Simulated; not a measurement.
Li (bcc (W type), Im-3m) at seven volumes, PBEsol in a plane-wave PAW code, atoms relaxed at each in a fixed cubic cell. One row is withheld.

| V (Å³/atom) | P (GPa) |
|---|---|
| 18.419 | 1.51 |
| 19.026 | 0.94 |
| 19.633 | 0.44 |
| 20.241 | 0.00 |
| 20.848 | -0.39 |
| 21.455 | ? |
| 22.062 | -1.02 |

Task: Fit the shown pressures and predict the withheld one.

Result: Third-order Birch–Murnaghan: P = (3/2)B₀(x^(7/2) − x^(5/2))[1 + (3/4)(B′ − 4)(x − 1)] with x = (V₀/V)^(2/3). Least squares on the six rows gives V₀ = 20.239 Å³/atom, B₀ = 13.70 GPa, B′ = 3.36. At V = 21.455, x = 0.9618 and P = -0.72 GPa. The run itself gave -0.73 GPa.

Symmetry was held in the PBEsol relaxation.

Potentials: the earlier of the program's two PAW sets. The files were generated under PBE; for other functionals the program regenerates the frozen cores, and for LDA and PBEsol the local potential too.
